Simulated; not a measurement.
With r²SCAN in a plane-wave PAW code, LaSi2Ni2 in the tetragonal phase (I4/mmm; La on 2a, Si on 4e, Ni on 4d) relaxes to a = 4.100 Å, c = 9.684 Å. Against the elements it lies at -776 meV/atom, with no fitted shifts.

Electronic character: metallic (no gap).

The workflow started from a Materials Project entry (that database holds measured and hypothetical structures alike); the Crystallography Open Database files this formula in space group No. 139, but the cells were not matched. Its standing as an ambient phase is unchecked. The cell was relaxed with r²SCAN under the symmetry of its start; whether a distortion lowers the energy is not shown. No spin polarisation was allowed. The references are the lowest solids computed at this level, not always the standard phases. Scalar-relativistic: spin–orbit coupling is off unless named, which matters more the heavier the elements.

Potentials: the earlier of the program's two PAW sets. The files were generated under PBE; for other functionals the program regenerates the frozen cores, and for LDA and PBEsol the local potential too.
